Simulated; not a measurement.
**TiCdIr$_{3}$ in the program, settings compared**

Launch command:

```bash
dft run input.yaml --threads 1 --pin off --max-ram 2560MiB --backend cpu --events-out ev --progress --plain --runs-dir out
```

input.yaml:

```yaml
crystal:
  lattice:
    - [2.647472, -1.951888, -4.864084]
    - [0.0, 3.289218, -4.864084]
    - [3.86408, 1.951888, 4.864084]
  atoms:
    - { symbol: Cd, position: [0.342, 0.342, 0.026] }
    - { symbol: Cd, position: [0.658, 0.658, 0.974] }
    - { symbol: Ti, position: [0.156, 0.156, 0.468] }
    - { symbol: Ti, position: [0.844, 0.844, 0.532] }
    - { symbol: Ir, position: [0.54, 0.97, 0.77] }
    - { symbol: Ir, position: [0.26, 0.54, 0.77] }
    - { symbol: Ir, position: [0.97, 0.26, 0.77] }
    - { symbol: Ir, position: [0.46, 0.03, 0.23] }
    - { symbol: Ir, position: [0.74, 0.46, 0.23] }
    - { symbol: Ir, position: [0.03, 0.74, 0.23] }
  symmetry: { tolerance: 0.0003 }
kpoints:
  mp_grid: { grid: [4, 4, 4], shift: [0, 0, 0] }
magnetization:
  spin_polarized: false
scf:
  occupations: { method: fermi_dirac, width: 0.0125 }
hamiltonian:
  pseudopotentials: { kind: paw }
  xc: pbe
basis:
  ecutwfc: 420
output:
  forces: true
  stress: true
  eigenvalues: true
```

Origin of the cell: a known structure type with other elements, at an estimated volume, so it need not be a known compound.

Output of this run (shortened):

```
Warning: crystal.lattice misses the space group found at crystal.symmetry.tolerance 3.0e-4 in a digit that the deck types, which is why this is a warning: making the lattice exact moves one o […]
Pseudopotentials: kind: paw
Pseudopotential: Cd, paw, valence charge 20, recommended cutoff 420 eV (normal), Cd.paw
Pseudopotential: Ti, paw, valence charge 12, recommended cutoff 420 eV (normal), Ti.paw
Pseudopotential: Ir, paw, valence charge 17, recommended cutoff 420 eV (normal), Ir.paw
Functional definition: PBE
  exchange = pbe_x(kappa = kappa, mu = beta*pi^2/3)
  correlation = pbe_c(beta = beta)
Crystal: 10 atoms, lattice volume = 166.000 Å³
Basis set: ecut = 420 eV, 3229 PW (Γ), exchange–correlation on 80×80×90 points (8 copies of the dense FFT grid, shifted against one another)
Bands: 100, of which v1, the nominal top of the filled ones, is band 83 counted from 1 (82 counted from 0)
Symmetry: 6 space group operations
[… 8 lines left out …]
Initial density: superposition of atomic densities (neutral atoms: chi_scale 0, normalization atom), corrected by the library's trained network
Functional: x = pbe(κ = 0.804, μ = 0.219515), c = pbe(β = 0.066725)
SCF iter   1: F=—  HF=-93098.685076 eV  Δρ=9.34e-3  dr2=1.80e-1  defer=88
SCF iter   2: F=—  HF=-93098.684567 eV  Δρ=6.06e-3  dr2=1.01e-1  defer=136
SCF iter   3: F=—  HF=-93098.668855 eV  Δρ=1.57e-3  dr2=1.02e-2  defer=136
SCF iter   4: F=—  HF=-93098.667168 eV  Δρ=6.88e-4  dr2=1.47e-3  defer=136
SCF iter   5: F=—  HF=-93098.666908 eV  Δρ=3.41e-4  dr2=2.53e-4  defer=136
SCF iter   6: F=—  HF=-93098.666845 eV  Δρ=1.04e-4  dr2=2.91e-5  defer=136
SCF iter   7: F=—  HF=-93098.666938 eV  Δρ=3.49e-5  dr2=1.55e-6  defer=136
SCF iter   8: F=—  HF=-93098.666938 eV  Δρ=1.09e-5  dr2=1.43e-7  defer=136
SCF iter   9: F=-93098.666938 eV  HF=-93098.666938 eV  Δρ=2.32e-6  dr2=8.72e-9
SCF 1 converged in 9 iterations: F = -93098.666938 eV  dr2 = 8.72e-9
SCF converged after 9 iterations
Free energy (F): -93098.666938 eV
Harris-Foulkes:  -93098.666938 eV  (|F-HF|=2.68e-9)
Internal energy: -93098.660008 eV  (E = F + TS)
E sigma→0 (E₀):  -93098.663473 eV
Entropy (-TS):   -0.006930 eV (-0.693 meV/atom)
Fermi energy:    18.777117 eV
--- Per-component energies (eV) ---
  E_band       = -1918.418441
  E_kinetic    = 5375.669092
  E_local      = -18595.378012  (includes V_loc(G=0)·N_el)
  E_nonlocal   = 537.969577
  E_hartree    = 8048.431884
  E_xc         = -2174.505632
  E_vxc        = -2512.248694  (∫ρ·V_xc dr)
  E_paw        = -65609.762524  (= ΣΔE_a)
  E_vpaw       = -2821.292012  (= ΣTr[D̂ρ^β])
  E_aug_tail   = 0.000640  (compensation charges beyond the density's cutoff)
  E_ewald      = -20681.085033
  E_smearing   = -0.006930  (= −TS)
  Σ components = -93098.666938   (vs F -93098.666938, Δ=0.00e0)
--- Forces (eV/Å), atoms counted from 1 ---
  atom   1  Cd    11.351378     5.733991     3.877471
  atom   2  Cd   -11.351378    -5.733991    -3.877471
  atom   3  Ti    -2.237270    -1.130126    -0.764220
[… 2 lines left out …]
  atom   6  Ir    -6.677289     1.979346    -5.503567
  atom   7  Ir    -7.480235    -2.780955     3.886595
  atom   8  Ir     2.369267     7.546671     4.028347
  atom   9  Ir     6.677289    -1.979346     5.503567
  atom  10  Ir     7.480235     2.780955    -3.886595
  max |Σ_I F_I| component: 1.78e-15 eV/Å
--- Stress (GPa, compression-positive) ---
       66.113845       5.408285       3.657220
        5.408285      58.139177       1.847394
        3.657220       1.847394      56.656511
  P = ⅓ Tr σ = 60.3032 GPa (603.032 kbar)
```

The same input was run again with these changes:

1. `crystal.symmetry` { tolerance: 0.0003 } → { detect: false }; `hamiltonian.dispersion` default → d3bjatm
2. `accuracy` default → medium; `scf.n_extra_bands` default → 2
3. `scf.eigensolver.kind` default → davidson; `basis.precision` default → f64; `basis.ecutwfc` 420 → "18.4 Ry"; `kpoints.mp_grid.grid` [4, 4, 4] → [5, 5, 5]
4. `kpoints.mp_grid.kspacing` default → 0.3; `scf.max_iter` default → 100

```csv
run,end,SCF iterations,P (GPa),max force component (eV/Å),gap on mesh (eV),moment (μB),ΔE(σ→0) (meV/atom)
base,converged,9,60.30,11.351,none,–,0
1,converged,9,55.53,11.370,none,–,–
2,converged,9,60.30,11.351,none,–,0.00
3,converged,9,59.66,11.438,none,–,1456.08
4,input refused,0,–,–,–,–,–
```

Energies are compared only where functional, datasets, charge and starting cell are the same.

Not properties of the system: run 3 (too coarse or loose: `basis.ecutwfc` = "18.4 Ry").

Caveats of the base run: no moments, though an odd count or open d shells may carry them; no spin-orbit coupling, though heavy elements are present; the given cell is far from equilibrium, with atoms too close or a volume far off; the k mesh is coarse if the cell is a metal.

Run 3: the cutoff lies below the datasets' advice.

Time of the base run: 12 s on 1 thread of Arm Neoverse V2, with other jobs on the host, peak memory 0.55 GiB, from the program's own first density.
